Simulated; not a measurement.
# Property card for Ru

Ru:
Space group Fm-3m (No. 225); a = 3.7458 Å, b = 3.7458 Å, c = 3.7458 Å, α = 90.00°, β = 90.00°, γ = 90.00°

```tsv
atom	site	symmetry	x	y	z
Ru	4a	m-3m	0.0000	0.0000	0.0000
```
(The calculation used a cell of 1 atom; values per cell refer to that cell.)

Space group Fm-3m (No. 225), fcc (Cu type); conventional cell a = 3.746 Å, b = 3.746 Å, c = 3.746 Å, α = 90.00°, β = 90.00°, γ = 90.00°.

Method: LDA (plane waves, PAW). Geometry: relaxed at this level of theory. Other levels are named where they apply.

Cell and energy:

- Volume per atom = 13.14 Å³
- Density = 12.77 g/cm³

Electronic structure:

- Electronic character: metallic (no gap)
- Density of states at the Fermi level: 1.0 states/eV per atom (mean over ±0.08 eV)

Mechanics:

Bulk modulus (Birch–Murnaghan fit): 360 GPa
Pressure derivative B′: 4.8
Elastic constants (relaxed ions, GPa): C11 = 549, C12 = 267, C44 = 282
Mechanical stability: stable (all eigenvalues of C positive)
Hill bulk and shear moduli: 361 and 214 GPa
Young's modulus: 535 GPa
Poisson's ratio: 0.25
Debye temperature from the elastic constants: 573 K

The workflow started from an entry of the Crystallography Open Database (COD), which files this formula under 2 space groups. It is not the phase usual at ambient conditions (space group No. 194). The LDA relaxation kept the symmetry of its start; whether a distortion lowers the energy is not shown. The run is not spin-polarised. As this level gives no gap, shear constants depend on the k-mesh and smearing (Fermi–Dirac, 0.1 eV here). On the denser mesh and wider smearing of the elastic run this cell carries a stress of 0.3 GPa. Spin–orbit coupling is left out wherever it is not named.

Potentials: the later of the program's two PAW sets.
